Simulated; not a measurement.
GaSb:
```cif
data_GaSb
_chemical_formula_sum 'Ga1 Sb1'
_space_group_name_H-M_alt 'P 1'
_space_group_IT_number 1
_cell_length_a 3.53649
_cell_length_b 3.53649
_cell_length_c 3.53649
_cell_angle_alpha 90.000
_cell_angle_beta 90.000
_cell_angle_gamma 90.000
loop_
_space_group_symop_operation_xyz
  'x, y, z'
loop_
_atom_site_label
_atom_site_type_symbol
_atom_site_fract_x
_atom_site_fract_y
_atom_site_fract_z
_atom_site_occupancy
Ga1 Ga 0.00000 0.00000 0.00000 1
Sb1 Sb 0.50000 0.50000 0.50000 1
```

Relaxed with PBEsol.

Decompose the optical modes at the zone centre into irreducible representations, and say which are infrared and Raman allowed.

Point group m-3m: Γ_opt = T1u. Infrared: T1u. Raman: none.

Assign frequencies (DFPT, PBEsol (plane waves, PAW)).

T1u 97 cm⁻¹.

Space group Pm-3m (CsCl type). A made-up cell: these elements were put on the sites of a structure type; neither database checked (COD, Materials Project) lists it. It is not the phase usual at ambient conditions (space group No. 216). The PBEsol relaxation kept the symmetry of its start. At this level the phase is mechanically unstable. As this level gives no gap, phonon frequencies hold no LO–TO term and depend on the k-mesh and smearing (Fermi–Dirac, 0.1 eV here). Scalar-relativistic: spin–orbit coupling is off unless named, which matters more the heavier the elements.

Potentials: the earlier of the program's two PAW sets. The files were generated under PBE; for other functionals the program regenerates the frozen cores, and for LDA and PBEsol the local potential too.
